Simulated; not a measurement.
BeCdO2 in space group P3m1 (No. 156; Cd on 1b, O on 1b, Be on 1c, O on 1c) at seven volumes, PBE (plane waves, PAW), shape and atoms relaxed at each. One row is withheld.

| V (Å³/atom) | P (GPa) | gap on the k-mesh (eV) |
|---|---|---|
| 10.290 | 12.38 | 0.73 |
| 10.629 | 7.55 | 0.76 |
| 10.968 | 3.47 | 0.79 |
| 11.308 | 0.00 | 0.82 |
| 11.647 | -2.97 | 0.85 |
| 11.986 | ? | ? |
| 12.325 | -7.65 | 0.90 |

Task: Fit the shown pressures and predict the withheld one.

Result: Third-order Birch–Murnaghan: P = (3/2)B₀(x^(7/2) − x^(5/2))[1 + (3/4)(B′ − 4)(x − 1)] with x = (V₀/V)^(2/3). Least squares on the six rows gives V₀ = 11.307 Å³/atom, B₀ = 106.9 GPa, B′ = 4.35. At V = 11.986, x = 0.9619 and P = -5.49 GPa. The run itself gave -5.49 GPa.

Task: Do the same for the gap.

Result: A parabola in y = ln(V/V₀) gives E_g = 0.82 + (0.9)y + (0)y² eV; at y = 0.0583 that is 0.87 eV. The run gave 0.88 eV.

The start of the workflow was typed in or built on a structure type; neither database checked (COD, Materials Project) lists it. Whether it is the stable phase at ambient conditions was not checked. The PBE relaxation kept the symmetry of its start; its stability against distortions is not shown here. Scalar-relativistic: spin–orbit coupling is off unless named, which matters more the heavier the elements.

Potentials: the earlier of the program's two PAW sets.
